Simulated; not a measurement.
TiCo:
```xyz
2
Lattice="2.9386 0.0000 0.0000 0.0000 2.9386 0.0000 0.0000 0.0000 2.9386" Properties=species:S:1:pos:R:3 pbc="T T T"
Ti     0.0000     0.0000     0.0000
Co     1.4693     1.4693     1.4693
```
The run started spin-polarised and ended ferromagnetic.

Relaxed with PBEsol. Special points in fractions of this cell's reciprocal vectors: Γ (0.000, 0.000, 0.000); X (0.000, 0.500, 0.000); M (0.500, 0.500, 0.000); R (0.500, 0.500, 0.500).

**Question.** List the band energies nearest the Fermi level at these points for PBEsol (plane waves, PAW).

**Answer.** In eV from the Fermi level; about four levels below and three above (degenerate sets whole), none deeper than 8.9 eV; points with the same levels are listed once.

```csv
k,below,above
Γ ↑,-4.34 -4.34 -1.85 -1.85 -1.85,0.59 0.59 2.87 2.87 2.87
X ↑,-1.95 -1.95 -1.44 -0.85 -0.36,0.65 0.65 2.36
M ↑,-2.81 -2.81 -1.25 -0.60,0.63 0.63 1.20
R ↑,-2.29 -2.29 -2.29 -1.22 -1.22,3.38 3.38 7.22
Γ ↓,-3.89 -3.89 -1.42 -1.42 -1.42,0.99 0.99 2.95 2.95 2.95
X ↓,-1.49 -1.49 -0.94 -0.91,0.46 0.67 0.67
M ↓,-3.92 -2.47 -2.47 -0.23,0.14 0.64 0.64
R ↓,-2.27 -2.27 -2.27 -0.19 -0.19,3.35 3.35 7.44
```

Space group Pm-3m (CsCl type). Symmetry was held in the PBEsol relaxation. The final state is ferromagnetic, chosen from 3 collinear starts compared on coarse meshes (ties went to the first, and starts can fall back to one state), not a proven ground state.

Potentials: the later of the program's two PAW sets.
